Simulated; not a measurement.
A geometry of AlNi$_{3}$ away from equilibrium: step 6 of the relaxation of a relaxed AlNi3 cell, doubled along one cell vector, shaken by Gaussian noise of σ = 0.08 Å a coordinate. All values below come from PBE (plane waves to 420 eV, PAW, scalar-relativistic). Γ-centred k-mesh 9×5×7 on the run's cell (coarser than for final values), Fermi–Dirac smearing 0.05 eV. The plane waves were selected for a different cell earlier on the path.

```yaml
crystal:
  lattice:
    - [4.06507, -0.02031, -0.13844]
    - [-4.10024, 7.00851, 0.17000]
    - [-0.14938, 0.01966, 4.31679]
  atoms:
    - { symbol: Ni, position: [0.95445, 0.93331, 0.55293] }
    - { symbol: Ni, position: [0.96245, 0.61856, 0.51701] }
    - { symbol: Ni, position: [0.34822, 0.32459, 0.00391] }
    - { symbol: Ni, position: [0.33380, 0.82306, 0.12275] }
    - { symbol: Ni, position: [0.65670, 0.14940, 0.84445] }
    - { symbol: Ni, position: [0.66770, 0.66758, 0.91399] }
    - { symbol: Al, position: [0.99770, 0.99705, 0.04957] }
    - { symbol: Al, position: [0.00474, 0.48717, 0.01971] }
```

Problem. What forces act on the atoms (eV/Å)?

Solution. 
```
atom     Fx     Fy     Fz
----  -----  -----  -----
Ni1    0.28  -0.81  -0.15
Ni2   -0.02   0.16  -0.35
Ni3   -0.15   0.02  -0.09
Ni4   -0.01   0.48   0.17
Ni5   -0.29  -0.27  -0.62
Ni6   -0.45  -0.11   0.30
Al7    0.24   0.75   0.37
Al8    0.40  -0.22   0.37
```

The path ends in Pmma (No. 51). No spin polarisation in the result. A magnetic state may lie lower.

The end of the path is a generated cell of AlNi3: the first start was made by placing the elements on the sites of a structure type, and the end was not matched to a known phase here, so it may be hypothetical. Known forms of AlNi3 include space group No. 221.
